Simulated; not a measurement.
Crystals of one structure type (CsCl type) and one family of elements, relaxed and computed with an electronic-structure code at the PBEsol level (PAW).

```tsv
crystal	K_Hill (GPa)	G_Hill (GPa)
ZrRu	198	?
TiFe	210	100
HfRu	213	103
ZrOs	224	106
TiRu	234	115
HfOs	239	125
TiOs	267	143
```

Q: Fit a straight line to ln G against ln K and predict the withheld value.

A: Least squares on the 6 shown rows: ln G = 1.52 × ln K + (-3.529), with a scatter of 2 %. For ZrRu this gives 90.8. The run itself gave 83.7, outside the scatter of the fitted rows. But ZrRu's K lies below the fitted range (210 to 267 GPa), so this is an extrapolation from six rows, and the miss alone doesn't show that ZrRu is a special case.

Standing as an ambient phase not checked: ZrRu, CsCl type; TiFe, CsCl type; HfRu, CsCl type; ZrOs, CsCl type; TiRu, CsCl type; HfOs, CsCl type; TiOs, CsCl type. All cells were relaxed under the symmetry of their starts (and spin orders); stability against distortions was not tested throughout. Rows with no word on spin ran without spin polarisation. Scalar-relativistic: spin–orbit coupling is off unless named, which matters more the heavier the elements.

Potentials: the later of the program's two PAW sets.
